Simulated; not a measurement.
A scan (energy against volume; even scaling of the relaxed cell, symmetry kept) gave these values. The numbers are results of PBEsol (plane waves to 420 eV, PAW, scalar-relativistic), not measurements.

| Item | Result |
|---|---|
| Bulk modulus B₀ (third-order Birch-Murnaghan fit) | 115 GPa |
| Pressure derivative B₀′ (fit) | 4.4 |
| Equilibrium volume of the fit | 13.54 Å³/atom |

Task: Of these crystals, all scanned alike, which one is it?
A. hypothetical Nb (diamond)
B. hypothetical TaAs (CsCl type)
C. CaO (rock salt)

Result: C, CaO (rock salt). The others have, for the bulk modulus: TaAs 195 GPa, Nb 77.3 GPa

All were relaxed with their symmetry unable to fall. Nb is run without spin polarisation. Nb was placed on the diamond prototype; in this space group it isn't among the measured cells at hand, so it is a hypothetical phase, unless it forms under other conditions; the measured ambient cells at hand have space group No. 229. Spin-orbit coupling is left out. TaAs is run without spin polarisation. TaAs was placed on the CsCl prototype; in this space group it isn't among the measured cells at hand, so it is a hypothetical phase, unless it forms under other conditions. The relaxation of CaO began in Cmce and ended in this group.

(Under strain, the slope of the energy per volume gives the stress and its curvature an elastic modulus.)
